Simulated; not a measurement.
GdMg:
```cif
data_GdMg
_chemical_formula_sum 'Mg1 Gd1'
_space_group_name_H-M_alt 'P 1'
_space_group_IT_number 1
_cell_length_a 3.83468
_cell_length_b 3.83468
_cell_length_c 3.83468
_cell_angle_alpha 90.000
_cell_angle_beta 90.000
_cell_angle_gamma 90.000
loop_
_space_group_symop_operation_xyz
  'x, y, z'
loop_
_atom_site_label
_atom_site_type_symbol
_atom_site_fract_x
_atom_site_fract_y
_atom_site_fract_z
_atom_site_occupancy
Mg1 Mg 0.50000 0.50000 0.50000 1
Gd1 Gd 0.00000 0.00000 0.00000 1
```
Starting moments (μB, in the order of the atoms Mg Gd): 0.0 7.9.

Relaxed with r²SCAN.

Tabulate the valence density and the electron localisation function along the shortest Mg–Gd contact (3.32 Å), DFT-r²SCAN with PAW potentials.



```
distance from Mg (Å)  density (e/Å³)   ELF
--------------------  --------------  ----
0.33                           13.85  0.37
0.50                            4.50  0.44
0.66                            0.85  0.28
0.83                            0.20  0.07
1.00                            0.12  0.06
1.16                            0.11  0.20
1.33                            0.10  0.37
1.49                            0.10  0.32
1.66                            0.10  0.18
1.83                            0.12  0.10
1.99                            0.17  0.10
2.16                            0.33  0.25
2.32                            0.73  0.54
2.49                            1.70  0.75
2.66                            3.71  0.83
2.82                            6.91  0.82
2.99                           10.35  0.64
```

The density is the valence pseudo-density with augmentation charge, so density and ELF within about 1 Å of a nucleus are not all-electron values.

Space group Pm-3m (CsCl type). The workflow started from an entry of the Crystallography Open Database (COD). Whether it is the stable phase at ambient conditions was not checked. Symmetry was held in the r²SCAN relaxation; whether a distortion lowers the energy is not shown. Spin order of the final state: ferromagnetic, chosen from 3 collinear starts compared on coarse meshes (ties went to the first, and starts can fall back to one state), not a proven ground state. The 4f shell is in the valence, and the state reached may lie above the lowest one. Other orbital occupations within this spin state were not tried. No Hubbard U is applied. Spin–orbit coupling is left out wherever it is not named.

Potentials: the later of the program's two PAW sets.
